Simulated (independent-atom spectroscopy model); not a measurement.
## X-ray reflectivity of ZrN / Al₂O₃

Calculated: specular X-ray reflectivity by Parratt recursion with Névot-Croce roughness and Henke factors; no beam divergence or background; θ is the grazing angle of incidence, not 2θ. Photon energy 17479.3 eV; layers from the top.

| layer | density (g/cm³) | thickness (nm) | roughness of its top (nm) |
| --- | --- | --- | --- |
| ZrN | 6.19 | 4.09 | 0.79 |
| Al₂O₃ | 3.95 | substrate | 0.93 |

```
θ (°)  log₁₀ R
  0.1    -0.01
 0.15    -0.71
  0.2    -1.36
 0.25    -1.83
  0.3    -2.26
 0.35    -2.71
  0.4    -3.17
 0.45    -3.63
  0.5    -4.03
 0.55    -4.32
  0.6    -4.54
 0.65    -4.74
  0.7    -4.99
 0.75    -5.28
  0.8    -5.61
 0.85    -5.98
  0.9    -6.36
 0.95    -6.75
    1    -7.10
 1.05    -7.44
  1.1    -7.76
 1.15    -8.10
  1.2    -8.46
 1.25    -8.84
```

The reflectivity stays below one half from 0.15° on. Away from its ends the grid shows no minima deeper than 0.02 in log₁₀ R, and log₁₀ R is -8.8 at 1.25°.
